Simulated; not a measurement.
Monolayer W2CS2 (M2XT2 MXene (mixed sites)-type, P3m1 in the vacuum cell, 5 atoms) is relaxed with plane-wave PAW PBE. What in-plane lattice and thickness result?

a = 3.095 Å; 5.86 Å between the outermost nuclei.

Electronic character: metallic. Work function: 5.03 from the upper, 4.67 eV from the lower vacuum level. Step of the vacuum level across the layer: 0.36 eV. Gap with spin–orbit coupling: none. Highest zone-centre frequency: 604 cm⁻¹. Dynamical stability at Γ: no clearly imaginary mode.

The layer was typed in or built on a layer type; whether it exists free-standing was not checked. The cell was relaxed with PBE under the symmetry of its start. No spin polarisation was allowed. As this level gives no gap, phonon frequencies hold no LO–TO term and depend on the k-mesh and smearing (Fermi–Dirac, 0.1 eV here). Scalar-relativistic: spin–orbit coupling is off unless named, which matters more the heavier the elements.

Potentials: the later of the program's two PAW sets.
